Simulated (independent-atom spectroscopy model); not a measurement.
X-ray reflectivity of TiO₂ / CaF₂ / Au / GaN

Calculated: specular X-ray reflectivity by Parratt recursion with Névot-Croce roughness and Henke factors; no beam divergence or background; θ is the grazing angle of incidence, not 2θ. Photon energy 10000 eV; layers from the top.

| layer | density (g/cm³) | thickness (nm) | roughness of its top (nm) |
| --- | --- | --- | --- |
| TiO₂ | 3.94 | 50.3 | 0.5 |
| CaF₂ | 3.01 | 56.2 | 0.51 |
| Au | 17.81 | 17.1 | 0.87 |
| GaN | 6.15 | substrate | 0.86 |

```
θ (°)  log₁₀ R
 0.06    -0.01
 0.07    -0.01
 0.08    -0.01
 0.09    -0.01
  0.1    -0.01
 0.11    -0.02
 0.12    -0.02
 0.13    -0.02
 0.14    -0.02
 0.15    -0.03
 0.16    -0.03
 0.17    -0.03
 0.18    -0.04
 0.19    -0.05
  0.2    -0.06
 0.21    -0.07
 0.22    -0.11
 0.23    -0.24
 0.24    -0.53
 0.25    -1.42
 0.26    -0.41
 0.27    -1.21
 0.28    -0.41
 0.29    -1.19
  0.3    -0.40
 0.31    -0.80
 0.32    -0.43
 0.33    -0.54
 0.34    -0.59
 0.35    -0.40
 0.36    -0.64
 0.37    -0.44
 0.38    -0.50
 0.39    -0.61
  0.4    -0.43
 0.41    -0.62
 0.42    -0.61
 0.43    -0.63
 0.44    -0.99
 0.45    -0.87
```

The reflectivity stays below one half from 0.24° on. Away from its ends the grid shows 8 minima deeper than 0.02 in log₁₀ R, and log₁₀ R is -0.9 at 0.45°. Above the critical angle this step would barely resolve the fastest fringes.
